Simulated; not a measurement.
Sb: one input, then a changed one

The cell comes from COD entry 5000214, which wasn't checked; take it as a given geometry. The listed cell was then made from it by scaling, straining or moving an atom.

First run: DFT, PBEsol, all-electron LAPW, scalar-relativistic.

Command: `dft run input.yaml --threads 1 --pin off --max-ram 2048MiB --backend cpu --events-out ev --progress --plain --runs-dir out` The run took 55 s on 1 thread of Intel(R) Xeon(R) 6975P-C (Granite Rapids), on a shared host, peak memory 0.48 GiB.

```yaml
crystal:
  lattice:
    - [2.1102243954, 1.2183386227, 3.6812845966]
    - [-2.1102243954, 1.2183386227, 3.6812845966]
    - [0.0, -2.4366772455, 3.6812845966]
  atoms:
    - { symbol: Sb, position: [0.23349, 0.23349, 0.23349] }
    - { symbol: Sb, position: [0.76651, 0.76651, 0.76651] }
kpoints:
  mp_grid: { grid: [9, 9, 9] }
scf:
  occupations: { method: fermi_dirac, width: 0.05 }
hamiltonian:
  xc: pbesol
  pseudopotentials: { kind: all_electron, lapw: { basis_error: 0.001 } }
output:
  forces: true
  stress: true
relax:
  f_tol: 0.005
  max_steps: 80
  cell: {}
```

Result: converged; relaxed volume 29.895 Å³/atom; 34 SCF iterations in all.

Spin–orbit coupling is left out, though it moves levels of the heavy atoms by tenths of an eV or more.

The input is then changed:

```diff
@@ -8,7 +8,8 @@
     - { symbol: Sb, position: [0.76651, 0.76651, 0.76651] }
 kpoints:
-  mp_grid: { grid: [9, 9, 9] }
+  mp_grid: { grid: [6, 6, 6] }
 scf:
   occupations: { method: fermi_dirac, width: 0.05 }
+  mixing: { algorithm: broyden, beta: 0.3, ndim: 16 }
 hamiltonian:
   xc: pbesol
@@ -18,6 +19,7 @@
   stress: true
 relax:
-  f_tol: 0.005
+  f_tol: 0.1
   max_steps: 80
   cell: {}
+  max_displacement: 0.1
```

Task: Predict the outcome of the changed run.

Result: It converged; energy at zero smearing -4.8 meV/atom from the first run; relaxed volume 30.181 Å³/atom; 33 SCF iterations in all.
